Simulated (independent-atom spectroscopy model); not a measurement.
**X-ray reflectivity of Ir / SiO₂ / InP**

Model calculation of the specular X-ray reflectivity by Parratt recursion with Névot-Croce roughness and Henke factors; no beam divergence or background; θ is the grazing angle of incidence, not 2θ. Photon energy 10000 eV; layers from the top.

```tsv
layer	density (g/cm³)	thickness (nm)	roughness of its top (nm)
Ir	20.53	11.7	0.67
SiO₂	1.99	42.4	0.32
InP	4.81	substrate	0.87
```

(θ (°), log₁₀ R): (0.060, -0.01), (0.070, -0.01), (0.080, -0.01), (0.090, -0.01), (0.100, -0.01), (0.110, -0.02), (0.120, -0.02), (0.130, -0.02), (0.140, -0.02), (0.150, -0.02), (0.160, -0.02), (0.170, -0.03), (0.180, -0.03), (0.190, -0.03), (0.200, -0.03), (0.210, -0.03), (0.220, -0.04), (0.230, -0.04), (0.240, -0.04), (0.250, -0.04), (0.260, -0.05), (0.270, -0.05), (0.280, -0.05), (0.290, -0.05), (0.300, -0.06), (0.310, -0.06), (0.320, -0.07), (0.330, -0.07), (0.340, -0.07), (0.350, -0.08), (0.360, -0.09), (0.370, -0.09), (0.380, -0.10), (0.390, -0.11), (0.400, -0.13), (0.410, -0.14), (0.420, -0.16), (0.430, -0.18), (0.440, -0.21), (0.450, -0.25), (0.460, -0.30), (0.470, -0.35), (0.480, -0.43), (0.490, -0.54), (0.500, -0.71), (0.510, -0.93), (0.520, -1.19), (0.530, -1.47), (0.540, -1.80), (0.550, -2.06)

The reflectivity stays below one half from 0.47° on. Away from its ends the grid shows no minima deeper than 0.02 in log₁₀ R, and log₁₀ R is -2.1 at 0.55°.
